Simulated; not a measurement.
Task: SrHfO₃ (cubic perovskite, Pm-3m) is relaxed with PBE (plane waves, PAW). What lattice parameters of the conventional cell result?

Result: a = 4.150 Å.

Task: Is it a metal or does it have a gap at this level?

Result: A gap of 3.77 eV, indirect.

The workflow started from a Materials Project entry (that database holds measured and hypothetical structures alike); the Crystallography Open Database files this formula in space group No. 221, but the cells were not matched. Its standing as an ambient phase is unchecked. The PBE relaxation kept the symmetry of its start; its stability against distortions is not shown here. No spin polarisation was allowed. Scalar-relativistic: spin–orbit coupling is off unless named, which matters more the heavier the elements.

Potentials: the later of the program's two PAW sets.
